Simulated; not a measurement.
This cell of hypothetical SiGe (wurtzite) is off equilibrium:

```xyz
4
Lattice="3.9040 0.0000 0.0000 -1.9520 3.3810 0.0000 0.0000 0.0000 6.4549" Properties=species:S:1:pos:R:3 pbc="T T T"
Ge     2.1866     0.9915     6.3543
Ge     0.0000     2.2540     3.2246
Si     1.9520     1.1270     4.0384
Si     0.0000     2.2540     0.8110
```

Level of theory: r2SCAN (plane waves to 500 eV, PAW, scalar-relativistic). k mesh 8×8×4 (Γ-centred), Fermi-Dirac smearing 0.05 eV. The energy includes the smearing's −TS. Stress and pressure are positive under compression. As the smearing reaches across the gap at some points, energies and forces of such displacements shift with the k mesh and the smearing. SiGe was placed on the wurtzite prototype; in this space group it isn't among the measured cells at hand, so it is a hypothetical phase, unless it forms under other conditions. SiGe was relaxed with its symmetry unable to fall.

Problem. What forces act on the atoms (eV/Å, Cartesian)?

Solution. 
| atom | Fx | Fy | Fz |
|---|---|---|---|
| Ge1 | -1.717 | 0.991 | 0.865 |
| Ge2 | -0.077 | 0.045 | -0.135 |
| Si3 | 0.128 | -0.074 | -0.644 |
| Si4 | 1.667 | -0.962 | -0.085 |

Problem. Give the stress tensor in GPa and the pressure.

Solution. 
```
   -1.1      2.4      1.9
    2.4      1.6     -1.1
    1.9     -1.1      1.9
```
The pressure, a third of the trace, is 0.8 GPa.

Problem. In it atom 1 sits (0.235, -0.135, -0.098) Å away from its relaxed site. What is its energy relative to the relaxed cell?

Solution. 379 meV/cell.

(For displaced atoms, the force is minus the slope of the energy, and its curvature is a force constant, which sets phonon frequencies.)
